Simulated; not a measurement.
TiPbO₃ (cubic perovskite)

```
CELL_PARAMETERS angstrom
      3.96648     0.00000     0.00000
      0.00000     3.96648     0.00000
      0.00000     0.00000     3.96648
ATOMIC_POSITIONS crystal
  Pb 0.00000 0.00000 0.00000
  Ti 0.50000 0.50000 0.50000
  O  0.00000 0.50000 0.50000
  O  0.50000 0.50000 0.00000
  O  0.50000 0.00000 0.50000
```

In this cell atom 3 (O, nearest neighbour Ti at 1.983 Å; its periodic images, 4.0 Å or more away, move with it) is moved by s along Cartesian [111], unit vector (0.577, 0.577, 0.577); all other atoms and the cell stay fixed.

Computed with PBE (plane waves to 420 eV, PAW, scalar-relativistic). k mesh 7×7×7 (Γ-centred), Fermi-Dirac smearing 0.05 eV. Energies are smeared free energies. Spin-orbit coupling is left out, though Pb is heavy. This is a high-temperature form of TiPbO3. TiPbO3 is run without spin polarisation. TiPbO3 was relaxed with its symmetry unable to fall. The zero of ΔE is the undisplaced structure.

| s (Å) | ΔE (meV/cell) |
|---|---|
| -0.590 | withheld |
| -0.472 | 618 |
| -0.354 | 326 |
| -0.236 | 137 |
| -0.118 | 33 |
| 0.000 | 0 |
| 0.118 | 33 |
| 0.236 | 137 |
| 0.354 | 326 |
| 0.472 | 618 |
| 0.590 | withheld |

Task: Fit an even polynomial form (powers 2, 4) to the given rows and predict ΔE at s = 0.590.

Result: Least squares on the 9 given rows: ΔE = (2369)·s² + (1820)·s⁴, in meV/cell with s in Å; root-mean-square residual 0.4 meV/cell. At 0.590 the fit gives 1045 meV/cell; the calculation gives 1031 meV/cell, so the extrapolation is off by 14 (+1.4 %). The quadratic term alone would give 825 meV/cell.

(A displaced cell: forces are minus the slopes of the energy, force constants its curvatures, and phonons follow from these.)
